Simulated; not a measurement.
¹¹⁵In NMR of the central transition in In2AgSe3I

Cell: a Materials Project structure (computed, not necessarily an observed phase), taken as it stands.

Space group R-3m:H (No. 166); a = 8.3276, c = 20.1839 Å, γ = 120.00°.

```csv
site,Wyckoff,site symmetry,x,y,z
In1,3a,-3m,0.0000,0.0000,0.0000
In2,9d,.2/m,0.8333,0.1667,0.1667
Ag,6c,3m,0.0000,0.0000,0.5849
Se,18h,.m,0.8170,0.1830,0.4246
I,6c,3m,0.0000,0.0000,0.2643
```

One atom of each set is listed; the run and its k-mesh use a cell of 14 atoms with edges of 8.27, 8.27, 8.27 Å.

The numbers come from a DFT calculation (r2SCAN, plane waves and PAW, scalar-relativistic, 500 eV cutoff, Γ-centred 5×5×5 k-points, Fermi–Dirac smearing 0.05 eV).

¹¹⁵In has I = 9/2 and Q = 772.0 mb (Pyykkö 2018); at 35.2 T its Larmor frequency is ν₀ = 330.4 MHz (from the bare nuclear moment; shielding lowers the observed one by a per cent or two). Only the quadrupole interaction is simulated: positions count from each site's isotropic chemical shift, and shift anisotropy, dipolar and J coupling are left out.

Task: What does the ¹¹⁵In spectrum (static powder) show for each site?

Result: 

| site | first shell | C_Q (MHz) | η | P_Q (MHz) | δ_QIS (ppm) | breadth (kHz) |
| --- | --- | --- | --- | --- | --- | --- |
| In1 | 6 Se at 2.85 Å | -55.7 | 0.00 | 55.7 | -39.4 | 67.8 |
| In2 | 4 Se at 2.75 Å, 2 I at 3.11 Å | 301 | 0.09 | 301 | -1155 | 2142 |

δ_QIS = −(ν_Q²/30ν₀²)[I(I+1) − 3/4](1 + η²/3) × 10⁶ ppm with ν_Q = 3|C_Q|/[2I(2I−1)]; it falls as 1/B₀² in ppm, and the breadth as 1/B₀ in kHz.

An axis of threefold or higher order runs through In1, so V_zz lies along it and η is zero.

Without spin–orbit coupling the gradients at and beside I can be off by some per cent, at some sites by more. With a gap of 0.4 eV on this mesh, the gradients can still move by some per cent as the k-mesh gets denser.

Cost: the run behind this (14 atoms in its input) took 3.2 min of wall time on one thread of Arm Neoverse V1. Launch command: `dft run input.yaml --threads 1 --pin off --max-ram 2560MiB --backend cpu --events-out ev --progress --plain --runs-dir out`. The host was shared, so the time is rough. The program was a development build.
